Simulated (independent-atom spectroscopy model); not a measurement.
k-ratios are calculated against notional pure-element standards by Monte Carlo with 8000 tracks; absorption is included, secondary fluorescence is not, and H to Be give no line.

Task: At 25 keV and take-off angle 40° a compound of density 3.841 g/cm³ gives the k-ratios Ba Lα 0.609, S Kα 0.228. It holds only these elements. What is its simplest formula?

Result: The composition follows by iterating the matrix correction: BaS₂, with mass fractions Ba 68.2 %, S 31.8 %. The matrix corrections, mass fraction over k-ratio, are Ba 1.12, S 1.40; the escaping fractions of the generated X-rays are Ba 0.81, S 0.52.

Run: 1.5 s of CPU time on 1 thread of Intel(R) Xeon(R) Processor @ 2.60GHz (shared host), peak memory 0.87 GiB. The time includes the standards where they had not yet been cached.
